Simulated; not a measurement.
NaYS2 (space group R-3m)

```
CELL_PARAMETERS angstrom
      1.98778     1.14765     6.61950
     -1.98778     1.14765     6.61950
      0.00000    -2.29529     6.61950
ATOMIC_POSITIONS crystal
  Na 0.00000 0.00000 0.00000
  Y  0.50000 0.50000 0.50000
  S  0.24282 0.24282 0.24282
  S  0.75718 0.75718 0.75718
```

Grid over V/V₀ and (c/a)/(c/a)₀, subscript 0 meaning the relaxed cell; the conventional c axis lies along z; no internal relaxation.

Level of theory: r2SCAN (plane waves to 500 eV, PAW, scalar-relativistic). k mesh 10×10×10 (Γ-centred), Fermi-Dirac smearing 0.05 eV. Stress and pressure are positive under compression. As the atoms are clamped, bonds stretch with the cell, which overstates energies and stresses. NaYS2 is run without spin polarisation. NaYS2 was relaxed with its symmetry unable to fall.

Changes of σzz − σxx (GPa) from the point V/V₀ = 1.000, (c/a)/(c/a)₀ = 1.000 when one coordinate moves alone (two changes are said to add if the coupling is within 5 % of the smaller one, nearly so within 20 %):

```csv
point,change
"V/V₀ = 1.000, (c/a)/(c/a)₀ = 0.920",4.876
"V/V₀ = 1.000, (c/a)/(c/a)₀ = 0.947",3.340
"V/V₀ = 1.000, (c/a)/(c/a)₀ = 0.973",1.712
"V/V₀ = 0.920, (c/a)/(c/a)₀ = 1.000",-0.893
"V/V₀ = 0.947, (c/a)/(c/a)₀ = 1.000",-0.555
"V/V₀ = 0.973, (c/a)/(c/a)₀ = 1.000",-0.259
"V/V₀ = 1.027, (c/a)/(c/a)₀ = 1.000",0.226
"V/V₀ = 1.053, (c/a)/(c/a)₀ = 1.000",0.424
"V/V₀ = 1.080, (c/a)/(c/a)₀ = 1.000",0.598
"V/V₀ = 1.000, (c/a)/(c/a)₀ = 1.027",-1.787
"V/V₀ = 1.000, (c/a)/(c/a)₀ = 1.053",-3.643
"V/V₀ = 1.000, (c/a)/(c/a)₀ = 1.080",-5.564
```

**Question.** What is the change at V/V₀ = 0.920, (c/a)/(c/a)₀ = 1.080, where both move, and how far is it from the sum?

**Answer.** The sum of the single changes is -0.893 + (-5.564) = -6.457; the calculation gives -6.583, so the coupling contributes -0.126 (under 20 % of the smaller single change, nearly additive).

**Question.** What is the change at V/V₀ = 0.920, (c/a)/(c/a)₀ = 0.973, where both move, and how far is it from the sum?

**Answer.** The sum of the single changes is -0.893 + (1.712) = 0.819; the calculation gives 0.846, so they add (within 5 % of the smaller single change).

**Question.** Do the two effects add at V/V₀ = 0.947, (c/a)/(c/a)₀ = 1.080? Give the computed change.

**Answer.** The sum of the single changes is -0.555 + (-5.564) = -6.119; the calculation gives -6.213, so the coupling contributes -0.094 (under 20 % of the smaller single change, nearly additive).

(A scan under strain: stresses follow from slopes of the energy per volume, elastic moduli from its curvatures.)
